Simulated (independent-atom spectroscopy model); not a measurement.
# X-ray reflectivity of Ag / Ta / Al₂O₃ / SrTiO₃ / SiO₂

Calculated: specular X-ray reflectivity by Parratt recursion with Névot-Croce roughness and Henke factors; no beam divergence or background; θ is the grazing angle of incidence, not 2θ. Photon energy 8047.8 eV; layers from the top.

```
 layer  density (g/cm³)  thickness (nm)  roughness of its top (nm)
    Ag            10.31            10.2                       0.15
    Ta            14.19            20.6                       0.59
 Al₂O₃             3.58            1.89                       0.63
SrTiO₃             4.51            2.92                        0.4
  SiO₂              2.2       substrate                       0.67
```

(θ (°), log₁₀ R): (0.080, -0.01), (0.110, -0.02), (0.140, -0.03), (0.170, -0.03), (0.200, -0.04), (0.230, -0.05), (0.260, -0.06), (0.290, -0.07), (0.320, -0.08), (0.350, -0.10), (0.380, -0.13), (0.410, -0.18), (0.440, -0.30), (0.470, -0.75), (0.500, -1.11), (0.530, -1.30), (0.560, -1.20), (0.590, -1.12), (0.620, -1.52), (0.650, -1.69), (0.680, -1.49), (0.710, -1.75), (0.740, -2.59), (0.770, -2.07), (0.800, -1.89), (0.830, -2.31), (0.860, -2.77), (0.890, -2.10), (0.920, -2.00), (0.950, -2.37), (0.980, -2.92), (1.010, -2.41), (1.040, -2.28), (1.070, -2.58), (1.100, -3.36), (1.130, -2.91), (1.160, -2.65), (1.190, -2.83), (1.220, -3.36), (1.250, -3.16), (1.280, -2.84), (1.310, -2.84), (1.340, -3.11), (1.370, -3.35), (1.400, -3.16), (1.430, -3.04), (1.460, -3.15), (1.490, -3.50), (1.520, -3.65), (1.550, -3.38)

The reflectivity stays below one half from 0.47° on. Away from its ends the grid shows 9 minima deeper than 0.02 in log₁₀ R, and log₁₀ R is -3.4 at 1.55°.
